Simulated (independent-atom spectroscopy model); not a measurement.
**X-ray reflectivity of Cu / InP**

Simulated: specular X-ray reflectivity by Parratt recursion with Névot-Croce roughness and Henke factors; no beam divergence or background; θ is the grazing angle of incidence, not 2θ. Photon energy 10000 eV; layers from the top.

```csv
layer,density (g/cm³),thickness (nm),roughness of its top (nm)
Cu,8.3,3.9,0.54
InP,4.81,substrate,0.58
```

```
θ (°)  log₁₀ R
  0.1    -0.04
 0.15    -0.06
  0.2    -0.10
 0.25    -0.37
  0.3    -0.73
 0.35    -0.98
  0.4    -1.19
 0.45    -1.39
  0.5    -1.60
 0.55    -1.80
  0.6    -2.01
 0.65    -2.24
  0.7    -2.48
 0.75    -2.73
  0.8    -3.01
 0.85    -3.30
  0.9    -3.59
 0.95    -3.83
    1    -3.96
 1.05    -3.99
  1.1    -3.97
 1.15    -3.96
  1.2    -3.97
 1.25    -4.01
  1.3    -4.07
 1.35    -4.15
  1.4    -4.26
 1.45    -4.38
  1.5    -4.53
 1.55    -4.70
  1.6    -4.89
 1.65    -5.10
  1.7    -5.33
 1.75    -5.56
  1.8    -5.78
 1.85    -5.95
  1.9    -6.04
 1.95    -6.08
    2    -6.10
 2.05    -6.12
  2.1    -6.15
 2.15    -6.21
  2.2    -6.29
 2.25    -6.38
  2.3    -6.50
 2.35    -6.64
  2.4    -6.80
 2.45    -6.97
  2.5    -7.17
 2.55    -7.37
  2.6    -7.59
 2.65    -7.81
  2.7    -8.01
 2.75    -8.18
  2.8    -8.31
 2.85    -8.40
  2.9    -8.47
 2.95    -8.54
    3    -8.62
 3.05    -8.72
```

The reflectivity stays below one half from 0.25° on. Away from its ends the grid shows 1 minimum deeper than 0.02 in log₁₀ R, and log₁₀ R is -8.7 at 3.05°.
